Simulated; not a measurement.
An input:

Input:
```yaml
crystal:
  lattice:
    - [3.8157540142, 0.0, 0.0]
    - [-1.9078770071, 3.3045399109, 0.0]
    - [0.0, 0.0, 18.2166054699]
  atoms:
    - { symbol: Ga, position: [0.3333333333, 0.6666666667, 0.1822372513] }
    - { symbol: Ga, position: [0.6666666667, 0.3333333333, 0.8177627487] }
    - { symbol: Ga, position: [0.6666666667, 0.3333333333, 0.6822372513] }
    - { symbol: Ga, position: [0.3333333333, 0.6666666667, 0.3177627487] }
    - { symbol: Se, position: [0.3333333333, 0.6666666667, 0.6179356663] }
    - { symbol: Se, position: [0.6666666667, 0.3333333333, 0.3820643337] }
    - { symbol: Se, position: [0.6666666667, 0.3333333333, 0.1179356663] }
    - { symbol: Se, position: [0.3333333333, 0.6666666667, 0.8820643337] }
kpoints:
  mp_grid: { grid: [8, 8, 2] }
  band_path:
    path:
      - [[0.0, 0.0, 0.0], [0.5, 0.0, 0.0], [0.3333333333, 0.3333333333, 0.0], [0.0, 0.0, 0.0], [0.0, 0.0, 0.5], [0.5, 0.0, 0.5], [0.3333333333, 0.3333333333, 0.5], [0.0, 0.0, 0.5]]  # Γ-M-K-Γ-A-L-H-A
      - [[0.5, 0.0, 0.5], [0.5, 0.0, 0.0]]  # L-M
      - [[0.3333333333, 0.3333333333, 0.5], [0.3333333333, 0.3333333333, 0.0]]  # H-K
      - [VBM, CBM]
    npoints: 12
basis: { xc_grid: 2 }
hamiltonian:
  xc: pbe
  pseudopotentials: { kind: paw }
scf:
  n_extra_bands: 16
  convergence: { dr2_threshold: 0.0000000001 }
  occupations: { method: fixed }
checkpoint: { write: static.run }
output:
  forces: true
  stress: true
  eigenvalues: true
  cutoff_correction: 700 eV
  dos:
    e_range: [-15.0, 12.0]
    de: 0.05
    nscf_kmesh: { grid: [13, 13, 3] }
    projected: { site_lists: { cell: [Ga, Se] } }
```

How many symmetry operations and irreducible k-points will the run report?

24 operations, 20 of 128 k-points.

With a cutoff of 420 eV, how many plane waves at Γ?

4453.

It took very roughly 2.5 core-minutes on shared server cores.

Space group P6_3/mmc. The PBE relaxation kept the symmetry of its start. The volume lies over 15 % above that of the usual cell of this phase: another minimum, or an error of the functional. A crystal of weakly bound layers computed without a dispersion correction: the cell and the soft elastic constants depend strongly on that.

Potentials: the later of the program's two PAW sets.

The program is a plane-wave DFT code.
